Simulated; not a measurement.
## Lattice vibrations of Ge2W at Γ

Level of theory: DFT PBE, scalar-relativistic, plane waves, PAW. Cutoff 420 eV, 14×14×14 k-points (Γ-centred), Gaussian smearing of 0.10 eV. No spin polarisation. Phonons by linear response, acoustic sum rule imposed.

The cell, relaxed at this level:
```yaml
crystal:
  lattice:
    - [-1.67171, 1.67171, 4.14372]
    - [1.67171, -1.67171, 4.14372]
    - [1.67171, 1.67171, -4.14372]
  atoms:
    - { symbol: Ge, position: [0.66243, 0.66243, 0.00000] }
    - { symbol: Ge, position: [0.33757, 0.33757, 0.00000] }
    - { symbol: W, position: [0.00000, 0.00000, 0.00000] }
```

The structure comes from a generated guess, relaxed at this level; another structure or a mixture of phases may lie lower. In a metal, frequencies depend on the k mesh and the smearing, soft modes most. Spin–orbit coupling is left out, which matters for heavy elements.

(1) Is this structure stable against zone-centre distortions?

(2) List the optical modes at Γ (i marks imaginary ones).

Answers

(1) Yes, at Γ: no optical mode is imaginary. Strains and other wave vectors aren't tested by this run.

(2)
| frequency (cm⁻¹) | degeneracy |
| --- | --- |
| 160 | 2 |
| 172 | 1 |
| 188 | 2 |
| 259 | 1 |

The PBE phonon run behind this took 1.7 min (wall time) on 3 threads of Arm Neoverse V1, with a peak memory of 1.8 GiB. The command was `dft run input.yaml --threads 3 --pin off --max-ram 7680MiB --backend cpu --events-out ev --progress --plain --runs-dir out`. The host was shared with other jobs. The program was a development build.
